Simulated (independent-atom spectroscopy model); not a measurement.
## TaN: calculated X-ray and electron spectroscopy data

Density 14.3 g/cm³ (nominal value); formula mass 195 g/mol; mass fractions Ta 92.8 %, N 7.2 %.

**Microprobe k-ratios.** k-ratios are calculated against notional pure-element standards by Monte Carlo with 8000 tracks; absorption is included, secondary fluorescence is not, and H to Be give no line. Absorption of lines under 1 keV comes from tables that are poor there, so their k-ratios are uncertain by tens of per cent; lines near an edge of the matrix are ill-defined too.

Beam 10 keV at normal incidence, take-off angle 52.5°.

```
 line  mass share (%)  k-ratio  k / mass fraction  escaping fraction  mean depth (nm)
Ta Mα            92.8    0.882               0.95               0.87               66
 N Kα             7.2   0.0531               0.74               0.37               75
```

**Electron backscattering and penetration.** Monte Carlo simulation with 6000 electron tracks, free-atom Dirac elastic cross sections and the Joy-Luo stopping power; no straggling, secondaries or channelling.

Beam tilt 0° from the normal.

```
beam (keV)  backscatter coefficient  mean exit energy / beam energy  depth holding 99 % of tracks (nm)  median deposition depth (nm)  radius holding 90 % of exits (nm)
         3                     0.41                            0.74                                 44                            13                                 18
        10                     0.44                            0.75                                240                            68                                120
        50                     0.47                            0.77                               2900                           840                               1500
```

**Microprobe k-ratios.** Simulated microprobe data: single-scattering Monte Carlo (8000 tracks, Dirac elastic cross sections, Joy-Luo stopping), k-ratios against notional pure-element standards, absorption on the way out, no fluorescence or Coster-Kronig feeding. H to Be give no line. Absorption of lines under 1 keV comes from tables that are poor there, so their k-ratios are uncertain by tens of per cent; lines near an edge of the matrix are ill-defined too.

Beam 25 keV at normal incidence, take-off angle 40°.

```
 line  mass share (%)  k-ratio  k / mass fraction  escaping fraction  mean depth (nm)
Ta Lα            92.8    0.893               0.96               0.93              230
 N Kα             7.2   0.0228               0.32               0.07              310
```

**Microprobe k-ratios.** k-ratios are calculated against notional pure-element standards by Monte Carlo with 8000 tracks; absorption is included, secondary fluorescence is not, and H to Be give no line. Absorption of lines under 1 keV comes from tables that are poor there, so their k-ratios are uncertain by tens of per cent; lines near an edge of the matrix are ill-defined too.

Beam 5 keV at normal incidence, take-off angle 52.5°.

```
 line  mass share (%)  k-ratio  k / mass fraction  escaping fraction  mean depth (nm)
Ta Mα            92.8    0.861               0.93               0.96               21
 N Kα             7.2   0.0929               1.29               0.67               26
```

Time and hardware: 4 timed runs behind this took 0.21 to 2.1 s of wall time each, on one thread of Intel Xeon at 2.6 GHz (Ice Lake). The hosts were shared, so the times are rough.
